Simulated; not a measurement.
C in space group P6_3/mmc (No. 194; C on 4f, C on 4f, C on 4e) under volume change, r²SCAN in a plane-wave PAW code, shape and atoms relaxed at each volume.

```tsv
V (Å³/atom)	E − E(relaxed) (meV/atom)	P (GPa)	gap on the k-mesh (eV)
5.137	74.4	50.49	4.92
5.306	31.5	31.25	4.83
5.475	___	___	___
5.645	0.0	0.01	4.67
5.814	6.8	-12.62	4.59
5.983	___	___	___
6.153	56.2	-33.13	4.44
```

Question: Fill in the missing entries.

Answer: 
- 5.983, E − E(relaxed) (meV/atom): 26.1
- 5.983, P (GPa): -23.59
- 5.983, gap on the k-mesh (eV): 4.52
- 5.475, E − E(relaxed) (meV/atom): 7.5
- 5.475, P (GPa): 14.53
- 5.475, gap on the k-mesh (eV): 4.75

Question: What does a third-order Birch–Murnaghan fit give for V₀, B₀ and B′?

Answer: V₀ = 5.64 Å³/atom, B₀ = 451 GPa, B′ = 3.7.

Question: How does the gap respond to pressure near equilibrium?

Answer: dE_g/d ln V ≈ -2.6 eV, so dE_g/dP = −(dE_g/d ln V)/B₀ ≈ 5.8 meV/GPa (for the gap sampled on this mesh).

The first step of the workflow began from a Materials Project structure, measured or hypothetical. It is the 6H stacking polytype of diamond, with every atom fourfold bonded, not graphite, which shares this space group. Symmetry was held in the r²SCAN relaxation; phonons on a q-mesh show no instability.

Potentials: the later of the program's two PAW sets.
